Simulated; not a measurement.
Input:

Input:
```yaml
crystal:
  lattice:
    - [4.129352, 0.0, 0.0]
    - [0.0, 4.129352, 0.0]
    - [0.0, 0.0, 4.129352]
  atoms:
    - { symbol: Ba, position: [0.0, 0.0, 0.0] }
    - { symbol: Hf, position: [0.5, 0.5, 0.5] }
    - { symbol: O, position: [0.0, 0.5, 0.5] }
    - { symbol: O, position: [0.5, 0.5, 0.0] }
    - { symbol: O, position: [0.5, 0.0, 0.5] }
kpoints:
  mp_grid: { grid: [6, 6, 6] }
basis: { xc_grid: 2 }
hamiltonian:
  xc: pbe
  pseudopotentials: { paw: { folder: ./paw }, kind: paw }
scf:
  occupations: { method: gaussian, width: 0.05 }
relax:
  f_tol: 0.02
  max_steps: 150
  cell: {}
output: { eigenvalues: true }
```

Output (shortened):

```
Pseudopotential: Ba, paw, valence charge 10
Pseudopotential: Hf, paw, valence charge 26
Pseudopotential: O, paw, valence charge 6
Functional definition: PBE
Crystal: 5 atoms, lattice volume = 70.412 Å³
Basis set: ecut = 420 eV, 1357 PW (Γ), exchange–correlation on 60×60×60 points (8 copies of the dense FFT grid, shifted against one another)
Bands: 33, of which v1, the nominal top of the filled ones, is band 27 counted from 1 (26 counted from 0)
Symmetry: 48 space group operations
Space group: Pm-3m (ITA 221), of the structure as read, at distance tolerance 4.1e-5 Å
k-points: 20 of 216
SCF 1 converged in 9 iterations: F = -23383.323182 eV  dr2 = 4.39e-8
relax step   1: F+E_penalty+E_count = -23383.32318197 eV  Δ(F+E_penalty+E_count) = +0.000e0 eV  max|allowed force component| = 0.0 eV/Å  Δτ_max = 0.0000 Å  P = +9.768 GPa  Ω = 70.412 Å³  (9 SCF iters, dr2 threshold 1.00e-7 eV, accepted)
Crystal: 5 atoms, lattice volume = 76.212 Å³
Basis set: ecut = 420 eV, 1503 PW (Γ), exchange–correlation on 60×60×60 points (8 copies of the dense FFT grid, shifted against one another)
SCF 2 converged in 8 iterations: F = -23383.400580 eV  dr2 = 1.12e-8
relax step   2: F+E_penalty+E_count = -23383.40057983 eV  Δ(F+E_penalty+E_count) = -7.740e-2 eV  max|allowed force component| = 0.0 eV/Å  Δτ_max = 0.0000 Å  P = -3.896 GPa  Ω = 76.212 Å³  energy of the carried Pulay correction = -1.273e-2 eV  (8 SCF iters, …
Crystal: 5 atoms, lattice volume = 74.463 Å³
Basis set: ecut = 420 eV, 1419 PW (Γ), exchange–correlation on 60×60×60 points (8 copies of the dense FFT grid, shifted against one another)
SCF 3 converged in 7 iterations: F = -23383.427718 eV  dr2 = 2.04e-8
relax step   3: F+E_penalty+E_count = -23383.42771771 eV  Δ(F+E_penalty+E_count) = -2.714e-2 eV  max|allowed force component| = 0.0 eV/Å  Δτ_max = 0.0000 Å  P = -0.323 GPa  Ω = 74.463 Å³  energy of the carried Pulay correction = -8.998e-3 eV  (7 SCF iters, …
Crystal: 5 atoms, lattice volume = 74.309 Å³
SCF 4 converged in 4 iterations: F = -23383.428200 eV  dr2 = 5.04e-8
relax step   4: F+E_penalty+E_count = -23383.42820049 eV  Δ(F+E_penalty+E_count) = -4.828e-4 eV  max|allowed force component| = 0.0 eV/Å  Δτ_max = 0.0000 Å  P = +0.012 GPa  Ω = 74.309 Å³  energy of the carried Pulay correction = -8.665e-3 eV  (4 SCF iters, …
Crystal: 5 atoms, lattice volume = 74.309 Å³
SCF 5 converged in 7 iterations: F = -23383.439522 eV  dr2 = 8.38e-12
relax step   5: F+E_penalty+E_count = -23383.43952225 eV  Δ(F+E_penalty+E_count) = -1.132e-2 eV  max|allowed force component| = 0.0 eV/Å  Δτ_max = 0.0000 Å  P = +0.276 GPa  Ω = 74.309 Å³  stress off target by 2.76e-1 GPa  SCF on the basis re-selected at this …
Crystal: 5 atoms, lattice volume = 74.436 Å³
SCF 6 converged in 4 iterations: F = -23383.439351 eV  dr2 = 4.69e-8
relax step   6: F+E_penalty+E_count = -23383.43935146 eV  Δ(F+E_penalty+E_count) = +1.708e-4 eV  max|allowed force component| = 0.0 eV/Å  Δτ_max = 0.0000 Å  P = +0.008 GPa  Ω = 74.436 Å³  energy of the carried Pulay correction = -2.831e-4 eV  (4 SCF iters, …
Crystal: 5 atoms, lattice volume = 74.436 Å³
SCF 7 converged in 7 iterations: F = -23383.439754 eV  dr2 = 4.08e-12
relax step   7: F+E_penalty+E_count = -23383.43975388 eV  Δ(F+E_penalty+E_count) = -4.024e-4 eV  max|allowed force component| = 0.0 eV/Å  Δτ_max = 0.0000 Å  P = +0.010 GPa  Ω = 74.436 Å³  stress off target by 1.03e-2 GPa  SCF on the basis re-selected at this …
SCF converged after 7 iterations
Free energy (F): -23383.439754 eV
Harris-Foulkes:  -23383.439754 eV  (|F-HF|=0.00e0)
Internal energy: -23383.439754 eV  (E = F + TS)
E sigma→0 (E₀):  -23383.439754 eV
Fermi energy:    12.508880 eV
--- Per-component energies (eV) ---
  E_band       = -93.475577
  E_kinetic    = 1070.356628
  E_local      = -9354.922718  (includes V_loc(G=0)·N_el)
  E_nonlocal   = 314.525238
  E_hartree    = 4385.879851
  E_xc         = -681.057234
  E_vxc        = -659.022457  (∫ρ·V_xc dr)
  E_paw        = -13383.607034  (= ΣΔE_a)
  E_vpaw       = -236.174302  (= ΣTr[D̂ρ^β])
  E_aug_tail   = 0.002270  (compensation charges beyond the density's cutoff)
  E_ewald      = -5734.616754
  E_smearing   =  0.000000  (= −TS)
  E_closure    =  0.000000  (closes the sum)
  Σ components = -23383.439754   (vs F -23383.439754, Δ=0.00e0)
--- Forces (eV/Å), atoms counted from 1 ---
  atom   1  Ba     0.00000000     0.00000000     0.00000000
  atom   2  Hf     0.00000000     0.00000000     0.00000000
  atom   3  O      0.00000000     0.00000000     0.00000000
  atom   4  O      0.00000000     0.00000000     0.00000000
  atom   5  O      0.00000000     0.00000000     0.00000000
  max |Σ_I F_I| component: 0.0 eV/Å
--- Stress (GPa, compression-positive) ---
        0.010256       0.000000       0.000000
        0.000000       0.010256       0.000000
        0.000000       0.000000       0.010256
  P = ⅓ Tr σ = 0.0103 GPa (0.103 kbar)
--- Band table (eV; the first three rows and the last of 20) ---
  k-point 0: bands = ["-49.3212", "-18.0583", "-18.0583", "-18.0583", "-14.4881", "-5.8755", "-5.3531", "-5.3531", "0.3531", "0.3531", "0.3531", "0.8384", "0.8384", "0.8384", "0.8499", "0.8526", "0.8526", "0.8526", "9.0336", "9.0336", "9.0336", "9.7717", …
  k-point 1: bands = ["-49.3211", "-18.0882", "-18.0573", "-18.0573", "-14.4719", "-5.8586", "-5.3479", "-5.2463", "0.3745", "0.3745", "0.4036", "0.8363", "0.8363", "0.8497", "0.8522", "0.8542", "0.8546", "0.8546", "8.5724", "8.9684", "8.9684", "9.5368", …
  k-point 2: bands = ["-49.3210", "-18.1467", "-18.0554", "-18.0554", "-14.4395", "-5.9127", "-5.3375", "-4.9188", "0.4190", "0.4190", "0.5059", "0.8306", "0.8306", "0.8493", "0.8513", "0.8588", "0.8588", "0.8955", "7.4483", "8.8041", "8.8041", "9.1674", …
  k-point 19: bands = ["-49.3203", "-18.1620", "-18.1620", "-18.1620", "-14.3605", "-4.7429", "-4.7429", "-4.7429", "-0.1007", "-0.1007", "-0.1007", "0.8489", "0.8672", "0.8672", "0.8672", "0.9360", "0.9360", "0.9360", "6.3516", "7.0769", "7.0769", "8.2459", …
--- Relaxed structure (5 steps of the walk, 5 accepted, 2 SCFs on fresh bases) ---
  F+E_penalty+E_count = -23383.43975388 eV   max|allowed force component| = 0.0 eV/Å   (the final SCF, on the basis selected at the relaxed cell)
  cell:  # Å, volume = 74.4358 Å³
    - [4.206562822646506, 0.0, 0.0]
    - [0.0, 4.206562822646506, 0.0]
    - [0.0, 0.0, 4.206562822646506]
  atoms:
    - { symbol: Ba, position: [0.0, 0.0, 0.0] }
    - { symbol: Hf, position: [0.5, 0.5, 0.5] }
    - { symbol: O, position: [0.0, 0.5, 0.5] }
    - { symbol: O, position: [0.5, 0.5, 0.0] }
    - { symbol: O, position: [0.5, 0.0, 0.5] }
```

Cost: roughly 22 core-seconds on shared cores.

The cell was relaxed with PBE under the symmetry of its start. No spin polarisation was allowed. Scalar-relativistic: spin–orbit coupling is off unless named, which matters more the heavier the elements.

Potentials: the earlier of the program's two PAW sets.

The program is a plane-wave DFT code.
